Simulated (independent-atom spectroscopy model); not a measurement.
**X-ray reflectivity of MoS₂ / SiC**

Calculated: specular X-ray reflectivity by Parratt recursion with Névot-Croce roughness and Henke factors; no beam divergence or background; θ is the grazing angle of incidence, not 2θ. Photon energy 10000 eV; layers from the top.

| layer | density (g/cm³) | thickness (nm) | roughness of its top (nm) |
| --- | --- | --- | --- |
| MoS₂ | 4.57 | 3.49 | 0.62 |
| SiC | 3.21 | substrate | 0.97 |

(θ (°), log₁₀ R): (0.100, -0.01), (0.150, -0.02), (0.200, -0.05), (0.250, -0.92), (0.300, -1.34), (0.350, -1.63), (0.400, -1.88), (0.450, -2.11), (0.500, -2.32), (0.550, -2.53), (0.600, -2.74), (0.650, -2.94), (0.700, -3.15), (0.750, -3.35), (0.800, -3.55), (0.850, -3.75), (0.900, -3.93), (0.950, -4.10), (1.000, -4.25), (1.050, -4.39), (1.100, -4.52), (1.150, -4.64), (1.200, -4.76), (1.250, -4.87), (1.300, -4.99), (1.350, -5.11), (1.400, -5.24), (1.450, -5.37), (1.500, -5.50), (1.550, -5.64), (1.600, -5.79), (1.650, -5.93), (1.700, -6.08), (1.750, -6.22), (1.800, -6.37), (1.850, -6.52), (1.900, -6.66), (1.950, -6.81), (2.000, -6.96), (2.050, -7.11)

The reflectivity stays below one half from 0.25° on. Away from its ends the grid shows no minima deeper than 0.02 in log₁₀ R, and log₁₀ R is -7.1 at 2.05°.
